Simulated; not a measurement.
SiGe (wurtzite, space group No. 186) at seven volumes, PBEsol (plane waves, PAW), shape and atoms relaxed at each. One row is withheld.

```
V (Å³/atom)  P (GPa)  gap on the k-mesh (eV)
-----------  -------  ----------------------
19.313          9.44                    0.17
19.949          5.77                    0.24
20.586          2.65                    0.30
21.223          0.00                    0.35
21.859             ?                       ?
22.496         -4.14                    0.24
23.133         -5.74                    0.17
```

Question: Fit the shown pressures and predict the withheld one.

Answer: P = (3/2)B₀(x^(7/2) − x^(5/2))[1 + (3/4)(B′ − 4)(x − 1)] with x = (V₀/V)^(2/3). Least squares on the six rows gives V₀ = 21.224 Å³/atom, B₀ = 80.9 GPa, B′ = 4.49. At V = 21.859, x = 0.9805 and P = -2.23 GPa. The run itself gave -2.24 GPa.

Question: Do the same for the gap.

Answer: A parabola in y = ln(V/V₀) gives E_g = 0.33 + (-0.1)y + (-20)y² eV; at y = 0.0295 the fit, with its coefficients unrounded, gives 0.30 eV. The run gave 0.31 eV. The parabola is only an interpolation: the gap rises with volume up to V₀ and falls beyond it, which points to a change of the lowest conduction-band edge (at V₀ it lies at M, with the edge at Γ only slightly higher), so the true maximum is a kink, which the parabola rounds off.

Space group P6_3mc (wurtzite). The workflow started from a Materials Project entry (that database holds measured and hypothetical structures alike); the Crystallography Open Database copy checked does not list it. Whether it is the stable phase at ambient conditions was not checked. Symmetry was held in the PBEsol relaxation; of distortions, only those at the zone centre were tested. Scalar-relativistic: spin–orbit coupling is off unless named, which matters more the heavier the elements.

Potentials: the earlier of the program's two PAW sets. The files were generated under PBE; for other functionals the program regenerates the frozen cores, and for LDA and PBEsol the local potential too.
